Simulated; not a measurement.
## Does relaxation matter for the field gradients of BiTe?

Start: a structure deposited in the COD, atoms as given.

Space group P-3m1 (No. 164); a = 4.4220, c = 24.0500 Å, γ = 120.00°.

```csv
site,Wyckoff,site symmetry,x,y,z
Bi1,2c,3m.,0.0000,0.0000,0.1252
Bi3,2d,3m.,0.3333,0.6667,0.2922
Bi5,2d,3m.,0.6667,0.3333,0.4593
Te7,2d,3m.,0.3333,0.6667,0.0530
Te9,2d,3m.,0.6667,0.3333,0.2111
Te11,2c,3m.,0.0000,0.0000,0.3631
```

One atom of each set is listed.

Computed with an electronic-structure code: DFT, PBE, plane waves and PAW, scalar-relativistic, 420 eV cutoff, Γ-centred 11×11×2 k-points, Fermi–Dirac smearing 0.02 eV.

The largest force at the start is 1.3 eV/Å. Relaxing the ions at fixed cell moves them by 0.136 Å at most (atom 6, Bi) and 0.061 Å rms. End positions:

Bi1 (0.0000, 0.0000, 0.1248)
Bi3 (0.3333, 0.6667, 0.2916)
Bi5 (0.6667, 0.3333, 0.4650)
Te7 (0.3333, 0.6667, 0.0536)
Te9 (0.6667, 0.3333, 0.2087)
Te11 (0.0000, 0.0000, 0.3636)

| site | moved (Å) | first shell before | first shell after | V_zz before (10²¹ V/m²) | η before |
| --- | --- | --- | --- | --- | --- |
| Bi1 | 0.010 | 6 Te at 3.09–3.28 Å | 6 Te at 3.07–3.25 Å | 1.60 | 0.00 |
| Bi3 | 0.014 | 6 Te at 3.07–3.21 Å | 6 Te at 3.08–3.24 Å | 2.60 | 0.00 |
| Bi5 | 0.136 | 3 Bi at 3.22 Å, 3 Te at 3.45 Å | 3 Bi at 3.06 Å, 3 Te at 3.53 Å | 12.83 | 0.00 |
| Te7 | 0.014 | 3 Bi at 3.09 Å, 3 Te at 3.61 Å | 3 Bi at 3.07 Å, 3 Te at 3.63 Å | 0.038 | 0.00 |
| Te9 | 0.057 | 6 Bi at 3.21–3.28 Å | 6 Bi at 3.24–3.25 Å | 8.18 | 0.00 |
| Te11 | 0.012 | 6 Bi at 3.07–3.45 Å | 6 Bi at 3.08–3.53 Å | 0.080 | 0.00 |

Task: How do the gradients change?

Result: 

```
site  V_zz after  η after  change of V_zz
 Bi1        0.77     0.00           -0.83
 Bi3        2.62     0.00           +0.02
 Bi5        6.26     0.00           -6.57
 Te7       -1.35     0.00           -1.38
 Te9        8.10     0.00           -0.08
Te11        0.40     0.00           +0.32
```

The largest change of V_zz is on Bi5, from 12.83 to 6.26. Small gradients that grow severalfold: Te7 (0.038 to -1.35). In per cent, |V_zz| changes by -51 to +1 on Bi, -1 on Te (all sites that start above 2). V_zz changes sign on Te7 (same axis). The electronic state changes along with the positions (a gap opens), so the changes aren't those of geometry alone.

Spin–orbit coupling is left out, which by the program's warning shifts gradients at and beside heavy atoms such as Bi by some per cent, and by up to a factor of two.
Before: The run finds no gap above 0.1 eV (a metal, or nearly one), so the gradients can move by 10 % or more with the k-mesh.
After: With a gap of 0.16 eV under a smearing of 0.05 eV the band edges are partly filled, so small gradients can hang on the smearing and the k-mesh.

Run times: of two timed runs behind this (inputs of 12 atoms), the shorter took 33 s of wall time and the longer 1.8 min, on 4 threads of Intel Xeon Platinum 8259CL (Skylake/Cascade Lake). Launch command: `dft run input.yaml --threads 4 --pin off --max-ram 8192MiB --backend cpu --events-out ev --progress --plain --runs-dir out`. The hosts were shared with other jobs. The program was a development build.
